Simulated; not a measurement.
**TiB2, first-principles data**

TiB2:
```
CELL_PARAMETERS angstrom
     -1.58206     1.58206     2.98113
      1.58206    -1.58206     2.98113
      1.58206     1.58206    -2.98113
ATOMIC_POSITIONS crystal
  Ti 0.00000 0.00000 0.00000
  B  0.36794 0.36794 0.00000
  B  0.63206 0.63206 0.00000
```

Space group I4/mmm (No. 139), MoSi2 or CaC2 type; conventional cell a = b = 3.1641 Å, c = 5.9623 Å, α = β = γ = 90.00°.

Method: plane-wave PAW PBEsol. Structure relaxed to zero pressure with the same functional. Other levels are named where they apply.

**Cell and energy**

```json
{
 "volume_per_atom": "9.95 Å³",
 "density": "3.87 g/cm³",
 "Formation energy from the elements (no fitted shifts)": "0.12 eV/atom"
}
```

**Electronic structure**

```json
{
  "electronic_character": "metallic (no gap)",
  "Density of states at the Fermi level": "0.43 states/eV per atom (mean over ±0.08 eV)"
}
```

**Mechanics**

```json
{
 "Bulk modulus (Birch–Murnaghan fit)": "170 GPa",
 "Pressure derivative B′": "3.9"
}
```

**Phonons**

```json
{
 "highest_zone_centre_frequency": "31.87 THz",
 "zone_centre_stability": "no imaginary mode at Γ"
}
```

A made-up cell: these elements were put on the sites of a structure type; neither database checked (COD, Materials Project) lists it. It is not the phase usual at ambient conditions (space group No. 191). The PBEsol relaxation kept the symmetry of its start. The run is not spin-polarised. As this level gives no gap, phonon frequencies hold no LO–TO term and depend on the k-mesh and smearing (Fermi–Dirac, 0.1 eV here). The references are the lowest solids computed at this level, not always the standard phases.

Potentials: the earlier of the program's two PAW sets. The files were generated under PBE; for other functionals the program regenerates the frozen cores, and for LDA and PBEsol the local potential too.
